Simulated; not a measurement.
InPt3:
```cif
data_InPt3
_chemical_formula_sum 'In1 Pt3'
_space_group_name_H-M_alt 'Pm-3m'
_space_group_IT_number 221
_space_group_name_Hall '-P 4 2 3'
_cell_length_a 3.99277
_cell_length_b 3.99277
_cell_length_c 3.99277
_cell_angle_alpha 90.000
_cell_angle_beta 90.000
_cell_angle_gamma 90.000
loop_
_atom_site_label
_atom_site_type_symbol
_atom_site_symmetry_multiplicity
_atom_site_Wyckoff_symbol
_atom_site_fract_x
_atom_site_fract_y
_atom_site_fract_z
_atom_site_occupancy
In1 In 1 a 0.00000 0.00000 0.00000 1
Pt1 Pt 3 c 0.00000 0.50000 0.50000 1
```

Relaxed with PBEsol.

Q: Decompose the optical modes at the zone centre into irreducible representations, and say which are infrared and Raman allowed.

A: Point group m-3m: Γ_opt = 2T1u + T2u. Infrared: T1u. Raman: none.

Q: Assign frequencies (DFPT, PBEsol in a plane-wave PAW code).

A: T2u 103, T1u 117, T1u 187 cm⁻¹.

The workflow started from a Materials Project entry (that database holds measured and hypothetical structures alike); the Crystallography Open Database files this formula in space group No. 221, but the cells were not matched. Its standing as an ambient phase is unchecked. The cell was relaxed with PBEsol under the symmetry of its start; of distortions, only those at the zone centre were tested. The run is not spin-polarised. As this level gives no gap, phonon frequencies hold no LO–TO term and depend on the k-mesh and smearing (Fermi–Dirac, 0.1 eV here). Spin–orbit coupling is left out wherever it is not named.

Potentials: the later of the program's two PAW sets.
